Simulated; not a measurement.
### Question
MoS2 (CdI2 type, space group No. 164) is relaxed with the unnamed program at the PBE level (PAW). What lattice parameters of the conventional cell result?

### Answer
a = 3.195 Å, c = 6.923 Å.

### Question
Give the free coordinates with the occupied sites.

### Answer
In one choice of origin and axes:

```tsv
atom	site	symmetry	x	y	z
Mo	1a	-3m.	0.0000	0.0000	0.0000
S	2d	3m.	0.3333	0.6667	0.2286
```

### Question
Is it a metal or does it have a gap at this level?

### Answer
No gap at this level.

Space group P-3m1 (CdI2 type). The cell is a constructed one: a structure type filled with these elements; the Crystallography Open Database copy checked does not list it. It is not the phase usual at ambient conditions (space group No. 160, 194). The cell was relaxed with PBE under the symmetry of its start; its stability against distortions is not shown here. No spin polarisation was allowed. A crystal of weakly bound layers computed without a dispersion correction: the cell and the soft elastic constants depend strongly on that. Spin–orbit coupling is left out wherever it is not named.

Potentials: the later of the program's two PAW sets.
